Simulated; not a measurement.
KNbO3 (cubic perovskite)

```
KNbO3
1.0
    3.99630     0.00000     0.00000
    0.00000     3.99630     0.00000
    0.00000     0.00000     3.99630
K Nb O
1 1 3
Cartesian
  0.00000   0.00000   0.00000
  1.99815   1.99815   1.99815
  0.00000   1.99815   1.99815
  1.99815   1.99815   0.00000
  1.99815   0.00000   1.99815
```

Equation-of-state scan: isotropic scaling of the cell above, V₀ being its volume. Symmetry pins the atoms to their sites.

Calculation: r2SCAN (plane waves to 500 eV, PAW, scalar-relativistic). k mesh 8×8×8 (Γ-centred), Fermi-Dirac smearing 0.05 eV. Energies are smeared free energies. Compression counts positive. KNbO3 is run without spin polarisation. KNbO3 was relaxed with its symmetry unable to fall. The PAW data are the program's earlier set. This is a high-temperature form of KNbO3. The zero of ΔE is the relaxed starting cell.

```tsv
V (Å³/atom)	ΔE (meV/atom)
11.999	31.3
12.126	21.4
12.254	13.4
12.382	7.4
12.509	3.2
12.637	0.8
12.764	0.0
12.892	0.8
13.020	3.0
13.147	6.6
13.275	11.6
13.403	withheld
13.530	25.1
```

Task: Fit a third-order Birch-Murnaghan form (E₀, V₀, B₀, B₀′ free) to the given rows and predict ΔE at V = 13.403.

Result: Least squares on the 12 given rows: ΔE = E₀ + (9V₀B₀/16)·y²·[2 + (B₀′ − 4)y], y = (V₀/V)^(2/3) − 1, with V₀ = 12.764 Å³/atom, B₀ = 195.0 GPa (160.2 GPa = 1 eV/Å³; the term in eV is multiplied by 1000), B₀′ = 4.54, E₀ = 0.01 meV/atom; root-mean-square residual 0.03 meV/atom. At 13.403 the fit gives 17.8 meV/atom; the calculation gives 17.8 meV/atom, the same to the digits shown. For the pressure the fit gives -8.5 GPa against the computed -8.5 GPa.

(A scan under strain: stresses follow from slopes of the energy per volume, elastic moduli from its curvatures.)
